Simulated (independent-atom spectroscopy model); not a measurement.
## X-ray reflectivity of CoSi₂ / MoS₂ / Si₃N₄ / Si

Simulated: specular X-ray reflectivity by Parratt recursion with Névot-Croce roughness and Henke factors; no beam divergence or background; θ is the grazing angle of incidence, not 2θ. Photon energy 10000 eV; layers from the top.

```
layer  density (g/cm³)  thickness (nm)  roughness of its top (nm)
CoSi₂             4.59            19.7                        0.2
 MoS₂             4.84            2.12                       0.58
Si₃N₄             2.71            43.1                       0.27
   Si             2.33       substrate                       0.48
```

(θ (°), log₁₀ R): (0.060, -0.01), (0.070, -0.01), (0.080, -0.02), (0.090, -0.02), (0.100, -0.02), (0.110, -0.02), (0.120, -0.03), (0.130, -0.03), (0.140, -0.03), (0.150, -0.04), (0.160, -0.04), (0.170, -0.05), (0.180, -0.05), (0.190, -0.06), (0.200, -0.07), (0.210, -0.09), (0.220, -0.11), (0.230, -0.15), (0.240, -0.21), (0.250, -0.28), (0.260, -0.44), (0.270, -0.71), (0.280, -1.02), (0.290, -1.32), (0.300, -1.52), (0.310, -1.37), (0.320, -1.22), (0.330, -1.20), (0.340, -1.27), (0.350, -1.34), (0.360, -1.41), (0.370, -1.53), (0.380, -1.76), (0.390, -2.07), (0.400, -2.24), (0.410, -2.22), (0.420, -2.20), (0.430, -2.18), (0.440, -2.07), (0.450, -1.95)

The reflectivity stays below one half from 0.26° on. Away from its ends the grid shows 2 minima deeper than 0.02 in log₁₀ R, and log₁₀ R is -1.9 at 0.45°.
